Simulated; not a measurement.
CdTe (rock salt)

```cif
data_Cd4Te4
_chemical_formula_sum 'Cd4 Te4'
_space_group_name_H-M_alt 'Fm-3m'
_space_group_IT_number 225
_space_group_name_Hall '-F 4 2 3'
_cell_length_a 6.12522
_cell_length_b 6.12522
_cell_length_c 6.12522
_cell_angle_alpha 90.000
_cell_angle_beta 90.000
_cell_angle_gamma 90.000
loop_
_atom_site_label
_atom_site_type_symbol
_atom_site_symmetry_multiplicity
_atom_site_Wyckoff_symbol
_atom_site_fract_x
_atom_site_fract_y
_atom_site_fract_z
_atom_site_occupancy
Cd1 Cd 4 a 0.00000 0.00000 0.00000 1
Te1 Te 4 b 0.50000 0.50000 0.50000 1
```
(The calculation used a cell of 2 atoms; values per cell refer to that cell.)

The cubic crystal is stretched along [001] and shrunk across it; the ratio is the stretch along the axis over the stretch across it, 1 for the crystal above. The volume and, as far as symmetry lets them, the atoms relax at each ratio.

Method: PBE (plane waves to 420 eV, PAW, scalar-relativistic). Energies are extrapolated to zero smearing. Compression counts positive. Meshes differ from point to point; differences under 0.01 eV/atom mean nothing. k meshes: 13×13×13, 14×14×14, 15×15×15. σ∥ − σ⊥ is the stress along the axis minus that across it. CdTe was relaxed with its symmetry unable to fall. Spin-orbit coupling is left out, though Te is heavy. This is one of several known forms of CdTe; the measured ambient cells at hand have space group No. 216. The zero of ΔE is the cubic cell at ratio 1.

| ratio | σ∥ − σ⊥ (GPa) | ΔE (eV/atom) | V (Å³/atom) |
|---|---|---|---|
| 0.660 | 8.3 | ___ | ___ |
| 0.694 | 9.9 | 0.41 | 38.98 |
| 0.707 | ___ | 0.38 | 37.92 |
| 0.729 | 11.1 | 0.33 | 36.31 |
| 0.763 | 11.5 | 0.25 | 34.14 |
| 0.797 | 11.2 | 0.19 | 32.45 |
| 0.831 | ___ | 0.13 | 31.13 |
| 0.866 | 8.6 | 0.08 | 30.14 |
| 0.900 | 6.5 | 0.04 | 29.45 |
| 0.934 | 4.1 | 0.02 | 29.01 |
| 0.969 | 1.8 | 0.00 | 28.78 |
| 1.000 | 0.0 | 0.00 | 28.73 |
| 1.003 | -0.1 | 0.00 | 28.73 |
| 1.037 | -1.7 | 0.00 | 28.80 |
| 1.071 | -2.9 | 0.01 | 28.99 |
| 1.106 | -3.8 | 0.03 | 29.30 |
| 1.140 | -4.5 | 0.04 | 29.68 |

Question: Some entries are withheld; supply them.

Answer: 
- 0.660, ΔE (eV/atom): 0.49
- 0.660, V (Å³/atom): 42.26
- 0.707, σ∥ − σ⊥ (GPa): 10.4
- 0.831, σ∥ − σ⊥ (GPa): 10.3

(A scan under strain: stresses follow from slopes of the energy per volume, elastic moduli from its curvatures.)
